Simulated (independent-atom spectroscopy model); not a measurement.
Ca₂Mn₃O₈: X-ray fluorescence

Material: Ca₂Mn₃O₈, density 4.132 g/cm³ (from a cell in the Crystallography Open Database). Simulated primary fluorescence of a thick homogeneous sample (Sherman equation, xraylib cascade cross sections); no secondary enhancement or detector response. Only a fixed set of main lines is modelled (Kα, Kβ; from Sc Lℓ, Lη, Lα, Lβ1-4,6,15, Lγ1-3; from Gd Mα and Mβ, which are rough), and Siegbahn partners within 80 eV are merged at their weighted mean. Lines under 1 keV or 0.3 % are left out.

Conditions: 17.479 keV photons, incidence 30°, take-off 60° from the surface.

```tsv
energy (keV)	assignment	relative intensity	depth (μm)
3.690	Ca Kα1,2	10.6	9.2
4.013	Ca Kβ1,3	1.6	11
5.895	Mn Kα1,2	100.0	13
6.490	Mn Kβ1,3	16.4	16
```

The depth is the 1/e sampling depth of each line in this geometry.

No peak is listed for O: its lines are not excited, lie outside the range or fall under the cut.
